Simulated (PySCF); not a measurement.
A molecule has these computed properties:

| Quantity | Value |
|---|---|
| mean static polarisability (PBE/def2-TZVPD, PySCF; gas phase, geometry PBE-D3(BJ)/def2-SVP) | 25.4 bohr³ |
| highest occupied level (PBE/def2-TZVPD, PySCF; gas phase, geometry PBE-D3(BJ)/def2-SVP) | -17.00 eV |
| orbital gap (ωB97X/def2-TZVPD, PySCF; gas phase, geometry PBE-D3(BJ)/def2-SVP) | 13.96 eV |
| mean static polarisability (ωB97X/def2-TZVPD, PySCF; gas phase, geometry PBE-D3(BJ)/def2-SVP) | 24.2 bohr³ |
| orbital gap (PBE/def2-TZVPD, PySCF; gas phase, geometry PBE-D3(BJ)/def2-SVP) | 6.19 eV |
| highest occupied level (ωB97X/def2-TZVPD, PySCF; gas phase, geometry PBE-D3(BJ)/def2-SVP) | -21.21 eV |

To which candidate do these values belong?
(A) C2H3F2+ (SMILES C[C+](F)F)
(B) CH3AlCl+ (SMILES [CH3][Al+][Cl])
(C) CHF2+ (SMILES F[CH+]F)
(D) CAuO+ (SMILES [O+]#[C-]->[Au+])

A, C2H3F2+ (SMILES C[C+](F)F). The others differ: CAuO+ (SMILES [O+]#[C-]->[Au+]) has orbital gap 3.51 eV (PBE/def2-TZVPD, PySCF; gas phase, geometry B3LYP-D3(BJ)/def2-TZVP) and mean static polarisability 31.2 bohr³ (PBE/def2-TZVPD, PySCF; gas phase, geometry B3LYP-D3(BJ)/def2-TZVP); CH3AlCl+ (SMILES [CH3][Al+][Cl]) has mean static polarisability 46.8 bohr³ (PBE/def2-TZVPD, PySCF; gas phase, geometry B3LYP-D3(BJ)/def2-TZVP) and highest occupied level -14.02 eV (PBE/def2-TZVPD, PySCF; gas phase, geometry B3LYP-D3(BJ)/def2-TZVP); CHF2+ (SMILES F[CH+]F) has mean static polarisability 12.5 bohr³ (PBE/def2-TZVPD, PySCF; gas phase, geometry PBE0-D3(BJ)/def2-TZVP) and mean static polarisability 12.1 bohr³ (ωB97X/def2-TZVPD, PySCF; gas phase, geometry B3LYP-D3(BJ)/def2-TZVP).
